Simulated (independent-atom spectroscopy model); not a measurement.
Model calculation of the specular X-ray reflectivity by Parratt recursion with Névot-Croce roughness and Henke factors; no beam divergence or background; θ is the grazing angle of incidence, not 2θ. Photon energy 10000 eV (λ = 1.2398 Å).

Q: A film of Rh lies on SiO₂ (density 2.2 g/cm³, roughness 0.63 nm). What thickness, density and surface roughness give this curve?

```csv
θ (°),log₁₀ R
0.09,-0.01
0.13,-0.02
0.17,-0.03
0.21,-0.03
0.25,-0.05
0.29,-0.06
0.33,-0.09
0.37,-0.18
0.41,-0.83
0.45,-0.97
0.49,-1.14
0.53,-2.55
0.57,-1.70
0.61,-1.66
0.65,-2.33
0.69,-3.16
0.73,-2.27
0.77,-2.32
0.81,-2.99
0.85,-3.99
0.89,-2.90
0.93,-2.87
0.97,-3.35
1.01,-5.11
1.05,-3.61
1.09,-3.40
1.13,-3.68
1.17,-4.62
1.21,-4.42
1.25,-3.99
1.29,-4.08
1.33,-4.60
1.37,-5.16
1.41,-4.65
1.45,-4.56
1.49,-4.83
1.53,-5.39
1.57,-5.35
1.61,-5.13
1.65,-5.22
```

A: The curve was made with thickness 19 nm, density 12.2 g/cm³ and roughness 0.88 nm. In a fit the fringe spacing fixes the thickness, the fringe contrast, and the critical angle where the film's is the higher one, the density, and the decay at high angle the roughness. Three successive clear minima on this grid, from 1.17° to 1.53°, give λ/(2Δsin θ) ≈ 20 nm without a refraction correction.
